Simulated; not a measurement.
NbC (rock salt)

```xyz
2
Lattice="0.0000 2.2409 2.2409 2.2409 0.0000 2.2409 2.2409 2.2409 0.0000" Properties=species:S:1:pos:R:3 pbc="T T T"
C      0.0000     0.0000     0.0000
Nb     2.2409     2.2409     2.2409
```

The slice is a {100} plane (indices of the conventional cell) through the point (0.000, 0.000, 0.000) (fractional), spanned by u = [100] and v = [0 1 -1] in vectors of this cell: u (3.17 Å) and v (3.17 Å, at 90° to u). It covers one period; positions are fractions (u, v).

Calculation: r2SCAN (plane waves to 500 eV, PAW, scalar-relativistic). k mesh 18×18×18. Near the nuclei the fields are pseudised (PAW); where an atom keeps semicore shells as valence, they peak there. NbC is run without spin polarisation. NbC was relaxed with its symmetry unable to fall.

### Question
What is the valence density on the shortest C–Nb line in this plane (2.24 Å), at its minimum between the atoms?

### Answer
0.54 e/Å³.

### Question
What is the ELF at the density minimum of the shortest C–Nb line in this plane (2.24 Å)?

### Answer
0.3.

### Question
Predict the map of the electron localisation function (ELF) on the slice.

### Answer
| v \ u | 0.00 | 0.12 | 0.25 | 0.38 | 0.50 | 0.62 | 0.75 | 0.88 |
|---|---|---|---|---|---|---|---|---|
| 0.92 | x | 0.65 | 0.74 | 0.34 | 0.16 | 0.34 | 0.74 | 0.65 |
| 0.83 | 0.71 | 0.77 | 0.52 | 0.17 | 0.18 | 0.17 | 0.52 | 0.77 |
| 0.75 | 0.78 | 0.67 | 0.23 | 0.42 | 0.63 | 0.42 | 0.23 | 0.67 |
| 0.67 | 0.62 | 0.34 | 0.29 | 0.75 | 0.78 | 0.75 | 0.29 | 0.34 |
| 0.58 | 0.35 | 0.16 | 0.53 | 0.75 | x | 0.75 | 0.53 | 0.16 |
| 0.50 | 0.24 | 0.13 | 0.63 | x | x | x | 0.63 | 0.13 |
| 0.42 | 0.35 | 0.16 | 0.53 | 0.75 | x | 0.75 | 0.53 | 0.16 |
| 0.33 | 0.62 | 0.34 | 0.29 | 0.75 | 0.78 | 0.75 | 0.29 | 0.34 |
| 0.25 | 0.78 | 0.67 | 0.23 | 0.42 | 0.63 | 0.42 | 0.23 | 0.67 |
| 0.17 | 0.71 | 0.77 | 0.52 | 0.17 | 0.18 | 0.17 | 0.52 | 0.77 |
| 0.08 | x | 0.65 | 0.74 | 0.34 | 0.16 | 0.34 | 0.74 | 0.65 |
| 0.00 | x | x | 0.78 | 0.48 | 0.24 | 0.48 | 0.78 | x |

Values: electron localisation function (ELF). Points within 0.4 Å of a nucleus are blanked (x), as the pseudised field means little there.
